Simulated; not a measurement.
Si2N2O:
```xyz
10
Lattice="4.4607 -2.7586 0.0000 4.4607 2.7586 0.0000 0.0000 0.0000 4.8651" Properties=species:S:1:pos:R:3 pbc="T T T"
Si     1.5754     0.8326     1.3189
Si     7.3460    -0.8326     3.7514
Si     7.3460     0.8326     1.3189
Si     1.5754    -0.8326     3.7514
N      1.9461     0.6844     2.9982
N      6.9753    -0.6844     0.5656
N      6.9753     0.6844     2.9982
N      1.9461    -0.6844     0.5656
O      4.4607    -1.5875     1.0608
O      4.4607     1.5875     3.4933
```

Relaxed with PBEsol. Independent-particle spectrum: no excitons, no local fields, no scissors shift; 0.1 eV broadening; ε₁ of the summed bands alone.

### Question
Tabulate the dielectric function from the unnamed program at the PBEsol level (PAW).

### Answer


```csv
E (eV),ε₁ xx,ε₂ xx,ε₁ yy,ε₂ yy,ε₁ zz,ε₂ zz
0.0,3.25,0.00,3.51,0.00,3.62,0.00
0.5,3.25,0.00,3.51,0.00,3.63,0.00
1.0,3.27,0.00,3.53,0.00,3.65,0.00
1.5,3.29,0.00,3.57,0.00,3.69,0.00
2.0,3.33,0.00,3.62,0.00,3.74,0.00
2.5,3.39,0.00,3.69,0.00,3.81,0.00
3.0,3.46,0.00,3.78,0.00,3.91,0.00
3.5,3.55,0.00,3.89,0.00,4.04,0.00
4.0,3.67,0.00,4.05,0.00,4.21,0.00
4.5,3.82,0.00,4.25,0.00,4.44,0.00
5.0,4.04,0.00,4.54,0.00,4.78,0.02
5.5,4.36,0.01,4.98,0.01,5.22,0.04
6.0,4.97,0.23,5.80,0.14,6.03,0.10
6.5,5.62,0.74,7.05,1.22,7.61,1.04
7.0,5.93,1.84,7.08,3.00,8.57,3.94
7.5,5.40,2.74,5.00,4.89,4.36,6.74
8.0,4.56,3.47,4.60,3.51,3.99,3.50
8.5,4.01,3.25,4.03,5.06,4.44,5.60
9.0,3.90,4.74,3.95,5.34,4.23,5.69
9.5,2.84,3.48,2.64,4.86,2.33,6.46
10.0,2.64,3.56,2.83,4.82,0.98,5.59
10.5,2.91,3.80,3.09,5.62,1.06,4.76
11.0,2.64,4.07,0.13,5.66,0.36,4.62
11.5,2.50,3.66,0.21,4.83,-0.55,4.55
12.0,2.48,5.45,-0.86,4.29,-0.31,3.51
```

### Question
From ε at 6.4 eV (xx: 5.44 + 0.53i), find n, k, the normal reflectivity and the absorption coefficient.

### Answer
n = 2.34, k = 0.113, R = 16 %, α = 2kE/ħc = 73000 cm⁻¹.

With all bands, ε∞ without local fields is 3.36 (xx), 3.62 (yy), 3.73 (zz). DFPT, with local fields, gives 3.18 (xx), 3.44 (yy), 3.59 (zz).

Space group Cmc2_1. The workflow started from a Materials Project entry (that database holds measured and hypothetical structures alike); the Crystallography Open Database files this formula in space group No. 36, but the cells were not matched. Whether it is the stable phase at ambient conditions was not checked. The cell was relaxed with PBEsol under the symmetry of its start; its stability against distortions is not shown here.

Potentials: the earlier of the program's two PAW sets. The files were generated under PBE; for other functionals the program regenerates the frozen cores, and for LDA and PBEsol the local potential too.
